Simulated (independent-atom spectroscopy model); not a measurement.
Calculated for a thin film: kinematic factor at the mean atomic weight, Rutherford cross section in the laboratory frame with L'Ecuyer screening, area = atoms × cross section. Energy loss, isotope splitting and nuclear resonances are left out, resolution is ideal, and atoms about as light as the ion give no peak. Conditions: 0.2 MeV ¹H ions, scattering angle 120°.

Question: Which composition gives this spectrum?

```
energy (keV)  relative intensity
       176.6                 6.9
       191.8                41.5
       196.0               100.0
```

In this model the signal per atom, relative to the largest, is 0.0395 for the peak at 176.6, 0.276 for the peak at 191.8, 1.00 for the peak at 196.0.

A. Sm₂Mg₃Ge₄
B. Sm₄Mg₇Ge₆
C. Sm₂Mg₈Ge₇
D. Sm₂MgGe₂

Answer: B. Assignments: 176.6 Mg, 191.8 Ge, 196.0 Sm. Intensity over signal per atom gives Mg 6.9/0.0395 ≈ 180, Ge 41.5/0.276 ≈ 150, Sm 100.0/1.00 ≈ 100, in the ratio 7 : 6 : 4.
